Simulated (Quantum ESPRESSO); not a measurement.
## Electric field gradients in RbCaCl$_{3}$

```
CELL_PARAMETERS angstrom
      3.80402     2.19625     6.08893
     -3.80402     2.19625     6.08893
      0.00000    -4.39250     6.08893
ATOMIC_POSITIONS crystal
  Rb 0.25798 0.25798 0.25798
  Rb 0.75798 0.75798 0.75798
  Ca 0.00588 0.00588 0.00588
  Ca 0.50588 0.50588 0.50588
  Cl 0.25331 0.69586 0.81546
  Cl 0.81546 0.25331 0.69586
  Cl 0.69586 0.81546 0.25331
  Cl 0.31546 0.19586 0.75331
  Cl 0.19586 0.75331 0.31546
  Cl 0.75331 0.31546 0.19586
```
The cell comes from the Materials Project (a computed structure). It is RbCaCl3 in R3c; whether this form has been observed was not checked. Stability against distortions was not tested.

Computed: field gradients by the PAW reconstruction of the field gradient on a scalar-relativistic PBE ground state (a modified build of Quantum ESPRESSO, JTH datasets), 25 Ha, k-mesh 4×4×4 through Γ.

```json
[
 {"site": "Rb (atoms 1, 2)", "site symmetry": "3", "Vzz (10²¹ V/m²)": "1.58", "η_Q": "0.00", "∣C_Q∣ (MHz)": "10.5 (⁸⁵Rb)"},
 {"site": "Ca (atoms 3, 4)", "site symmetry": "3", "Vzz (10²¹ V/m²)": "0.39", "η_Q": "0.00", "∣C_Q∣ (MHz)": "0.38 (⁴³Ca)"},
 {"site": "Cl (atoms 5, 6, 7, 8, 9, 10)", "site symmetry": "1", "Vzz (10²¹ V/m²)": "3.75", "η_Q": "0.06", "∣C_Q∣ (MHz)": "7.42 (³⁵Cl)"}
]
```

Quadrupole moments taken as inputs (sizes, barn, from the tables of PySCF and pymatgen): ⁸⁵Rb 0.276, ⁴³Ca 0.0408, ³⁵Cl 0.0817.

Convention: |Vzz| is the largest principal value, η_Q = (Vxx − Vyy)/Vzz, |C_Q| = |eQVzz/h|. Cores are frozen. Against all-electron runs on small test molecules, this scheme's |Vzz| missed by −3 to −9 % on Cl. Rb, Ca had no test against all-electron runs.
